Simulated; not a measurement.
SnO2:
```
CELL_PARAMETERS angstrom
      3.55729     0.00000     0.00000
      0.00000     3.55729     0.00000
      0.00000     0.00000     5.40033
ATOMIC_POSITIONS crystal
  Sn 0.00000 0.00000 0.00000
  Sn 0.50000 0.50000 0.50000
  O  0.00000 0.50000 0.18210
  O  0.00000 0.50000 0.68210
  O  0.50000 0.00000 0.31790
  O  0.50000 0.00000 0.81790
```

Relaxed with PBEsol. PBEsol (plane waves, PAW) gives a gap of 0.94 eV.

Task: What gap does HSE06 give on the same cell (PAW)?

Result: 2.47 eV, 1.54 eV more. The hybrid was solved on a coarser mesh and at special points; the gap given is the minimum over both.

```json
[
 {"k": "Γ", "v1 PBEsol": "-0.10", "c1 PBEsol": "0.94", "v1 HSE06": "-0.20", "c1 HSE06": "2.47"},
 {"k": "Z", "v1 PBEsol": "-0.06", "c1 PBEsol": "3.50", "v1 HSE06": "…", "c1 HSE06": "…"},
 {"k": "M", "v1 PBEsol": "0.00", "c1 PBEsol": "5.52", "v1 HSE06": "0.00", "c1 HSE06": "7.45"},
 {"k": "A", "v1 PBEsol": "-0.35", "c1 PBEsol": "5.91", "v1 HSE06": "…", "c1 HSE06": "…"},
 {"k": "R", "v1 PBEsol": "-1.32", "c1 PBEsol": "4.83", "v1 HSE06": "…", "c1 HSE06": "…"},
 {"k": "X", "v1 PBEsol": "-0.48", "c1 PBEsol": "4.54", "v1 HSE06": "…", "c1 HSE06": "…"}
]
```

Task: Top valence (v1) and lowest conduction level (c1) in eV from each method's valence maximum (which need not be a listed point): supply the withheld HSE06 values.

Result: 
- X, v1 HSE06: -0.51
- X, c1 HSE06: 6.32
- R, v1 HSE06: -1.37
- R, c1 HSE06: 6.62
- A, v1 HSE06: -0.34
- A, c1 HSE06: 7.93
- Z, v1 HSE06: -0.16
- Z, c1 HSE06: 5.14

Cost on shared cores: the PBEsol run (SCF on a 8×8×5 mesh, then bands and DOS) roughly 40 core-seconds, the HSE06 run (SCF on 5×5×3, then a few points) about 80 core-seconds (a rough figure); the tasks are unlike.

Space group P4_2/nmc. A made-up cell: these elements were put on the sites of a structure type; neither database checked (COD, Materials Project) lists it. It is not the phase usual at ambient conditions (space group No. 136). The cell was relaxed with PBEsol under the symmetry of its start. At this level the phase is dynamically unstable (imaginary phonons). Spin–orbit coupling is left out wherever it is not named.

Potentials: the earlier of the program's two PAW sets. The files were generated under PBE; for other functionals the program regenerates the frozen cores, and for LDA and PBEsol the local potential too.
